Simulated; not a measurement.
An input:

Input:
```yaml
crystal:
  lattice:
    - [0.0, 3.097361319, 3.097361319]
    - [3.097361319, 0.0, 3.097361319]
    - [3.097361319, 3.097361319, 0.0]
  atoms:
    - { symbol: Ba, position: [0.0, 0.0, 0.0] }
    - { symbol: F, position: [0.25, 0.25, 0.25] }
    - { symbol: F, position: [0.75, 0.75, 0.75] }
kpoints:
  mp_grid: { grid: [8, 8, 8] }
hamiltonian:
  xc: r2scan
  pseudopotentials: { kind: paw }
scf:
  occupations: { method: gaussian, width: 0.01 }
relax:
  f_tol: 0.002
  max_steps: 60
  cell: { stress_tol: 0.015 }
output: { eigenvalues: true }
```

Problem. How many symmetry operations and irreducible k-points will the run report?

Solution. 48 operations, 29 of 512 k-points.

Problem. With a cutoff of 500 eV, how many plane waves at Γ?

Solution. 1459.

It took around 8 core-seconds (rough) on shared server cores.

Space group Fm-3m (fluorite). The r²SCAN relaxation kept the symmetry of its start. Spin–orbit coupling is left out wherever it is not named.

Potentials: the later of the program's two PAW sets.

The program is a plane-wave DFT code.
